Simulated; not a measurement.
Polymorphs of ZrTiO₄, each relaxed with PBEsol in a plane-wave PAW code:

A: P1, a = 4.906 Å, b = 5.353 Å, c = 9.962 Å, α = 95.16°, β = 92.31°, γ = 91.25°

B: P2_12_12
a = 4.7251 Å, b = 5.0759 Å, c = 5.6278 Å, α = β = γ = 90.00°

```csv
atom,site,symmetry,x,y,z
Zr,2b,..2,0.0000,0.5000,0.4223
Ti,2a,..2,0.0000,0.0000,0.0697
O,4c,1,0.2369,0.3229,0.1248
O,4c,1,0.2827,0.3396,0.6494
```

**Question.** Put the candidates in order of energy per atom at 0 K, lowest first, for PBEsol.

**Answer.** A (+0 meV/atom), B (+39 meV/atom)

**Question.** Give each one's gap.

**Answer.** A 2.79 eV; B 2.78 eV.

Standing as an ambient phase not checked: A; B. Perhaps ordered models of mixed-site phases: A; B. All cells were relaxed under the symmetry of their starts (and spin orders); stability against distortions was not tested throughout. Rows with no word on spin ran without spin polarisation. Scalar-relativistic: spin–orbit coupling is off unless named, which matters more the heavier the elements.

Energies hold the estimated change up to a 700 eV cutoff; steps of a few meV lie near the error of the meshes.

Potentials: the later of the program's two PAW sets.
